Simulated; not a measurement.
TiC (rock salt)

```
TiC
1.0
    0.00000     2.14662     2.14662
    2.14662     0.00000     2.14662
    2.14662     2.14662     0.00000
Ti C
1 1
Cartesian
  0.00000   0.00000   0.00000
  2.14662   2.14662   2.14662
```

The slice is a {110} plane (indices of the conventional cell) through the point (0.000, 0.000, 0.000) (fractional), spanned by u = [100] and v = [1 -1 -1] in vectors of this cell: u (3.04 Å) and v (4.29 Å, at 90° to u). It covers one period; positions are fractions (u, v).

Level of theory: PBEsol (plane waves to 420 eV, PAW, scalar-relativistic). k mesh 19×19×19. Near the nuclei the fields are pseudised (PAW); where an atom keeps semicore shells as valence, they peak there. The relaxation of TiC began in Pnma and ended in this group. TiC is run without spin polarisation. TiC was relaxed with its symmetry unable to fall.

Task: What is the valence density on the shortest Ti–C line in this plane (2.15 Å), at its midpoint?

Result: 0.53 e/Å³.

Task: What is the ELF at the midpoint of the shortest Ti–C line in this plane (2.15 Å)?

Result: 0.28.

Task: Predict the map of the electrostatic potential energy of an electron, from the cell's mean on the slice.

Result: 
| v \ u | 0.00 | 0.09 | 0.17 | 0.26 | 0.35 | 0.43 | 0.52 | 0.61 | 0.70 | 0.78 | 0.87 | 0.96 |
|---|---|---|---|---|---|---|---|---|---|---|---|---|
| 0.88 | x | x | x | <3.0 | 6.2 | 9.5 | 10.1 | 8.2 | <3.0 | x | x | x |
| 0.75 | <3.0 | 3.7 | 6.2 | 8.6 | 10.2 | 11.0 | 11.2 | 10.7 | 9.5 | 7.4 | 4.9 | <3.0 |
| 0.62 | x | x | x | 8.3 | 10.1 | 10.3 | 10.2 | 10.3 | 9.6 | x | x | x |
| 0.50 | x | x | x | x | 8.7 | 9.3 | 9.2 | 9.2 | 7.1 | x | x | x |
| 0.38 | x | x | x | 8.3 | 10.1 | 10.3 | 10.2 | 10.3 | 9.6 | x | x | x |
| 0.25 | <3.0 | 3.7 | 6.2 | 8.6 | 10.2 | 11.0 | 11.2 | 10.7 | 9.5 | 7.4 | 4.9 | <3.0 |
| 0.12 | x | x | x | <3.0 | 6.2 | 9.5 | 10.1 | 8.2 | <3.0 | x | x | x |
| 0.00 | x | x | x | x | <3.0 | 8.1 | 9.1 | 6.2 | <3.0 | x | x | x |

Values: electrostatic potential energy of an electron, from the cell's mean, in eV. Points within 0.9 Å of a nucleus are blanked (x), as the pseudised field means little there. Values under 3 eV are set to 3. The zero, the cell's mean, hangs on the PAW cores.
